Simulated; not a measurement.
Here is the system:

NiO:
```xyz
4
Lattice="1.4854 0.8576 4.8195 -1.4854 0.8576 4.8195 0.0000 -1.7152 4.8195" Properties=species:S:1:pos:R:3 pbc="T T T"
Ni     0.0000     0.0000     0.0000
O      0.0000     0.0000    10.8439
Ni     0.0000     0.0000     7.2293
O      0.0000     0.0000     3.6146
```
Starting moments (μB, in the order of the atoms Ni O Ni O): 1.3 0.0 -1.3 0.0.

This is the PBE-relaxed structure. Cartesian axes are those of the cell as given.

Task: All from PBE (plane waves, PAW), unless another level is named. Predict the electron effective mass.

Result: 0.90, 0.97, 0.97 mₑ (principal values).

Task: Next, the formation energy from the elements (no fitted shifts)?

Result: -0.61 eV/atom.

Task: What about the band gap?

Result: 0.94 eV (indirect).

Task: Predict the valence-band maximum.

Result: off the standard path, at k = (0.138, 0.326, 0.326).

Space group R-3m (nearly rock salt). The cell lies within 0.08 Å of space group Fm-3m (rock salt), so the lower symmetry may be a remainder of the relaxation or due to the spin order. The PBE relaxation kept the symmetry of its start, as lowered by the spin order. Magnetic state: antiferromagnetic, chosen from 3 collinear starts compared on coarse meshes (ties went to the first, and starts can fall back to one state), not a proven ground state. Textbook magnetic order: antiferromagnetic. No Hubbard U is applied. The references are the lowest solids computed at this level, not always the standard phases (solids in place of the gases).

Potentials: the later of the program's two PAW sets.
